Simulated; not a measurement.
Data:

LiNbO₃:
```cif
data_Li6Nb6O18
_chemical_formula_sum 'Li6 Nb6 O18'
_space_group_name_H-M_alt 'R-3c :H'
_space_group_IT_number 167
_space_group_name_Hall '-R 3 2"c'
_cell_length_a 5.18223
_cell_length_b 5.18223
_cell_length_c 13.64846
_cell_angle_alpha 90.000
_cell_angle_beta 90.000
_cell_angle_gamma 120.000
loop_
_atom_site_label
_atom_site_type_symbol
_atom_site_symmetry_multiplicity
_atom_site_Wyckoff_symbol
_atom_site_fract_x
_atom_site_fract_y
_atom_site_fract_z
_atom_site_occupancy
Li1 Li 6 a 0.00000 0.00000 0.25000 1
Nb1 Nb 6 b 0.00000 0.00000 0.00000 1
O1 O 18 e 0.62038 0.62038 0.25000 1
```
(The calculation used a cell of 10 atoms; values per cell refer to that cell.)

This is the PBEsol-relaxed structure.

### Question
All from PBEsol in a plane-wave PAW code, unless another level is named. Estimate the formation energy from the elements (no fitted shifts).

### Answer
-2.56 eV/atom.

### Question
What about the hole effective mass?

### Answer
1.3, 2.1, 2.1 mₑ (principal values).

### Question
What about the electron effective mass?

### Answer
0.32, 0.53, 7.0 mₑ (principal values).

### Question
What about the band gap?

### Answer
2.55 eV (indirect).

The first step of the workflow began from a Materials Project structure, measured or hypothetical; the Crystallography Open Database files this formula in space group No. 167, but the cells were not matched. It is not the phase usual at ambient conditions (space group No. 161). Symmetry was held in the PBEsol relaxation; whether a distortion lowers the energy is not shown. No spin polarisation was allowed. The references are the lowest solids computed at this level, not always the standard phases (solids in place of the gases). Scalar-relativistic: spin–orbit coupling is off unless named, which matters more the heavier the elements.

Potentials: the later of the program's two PAW sets.
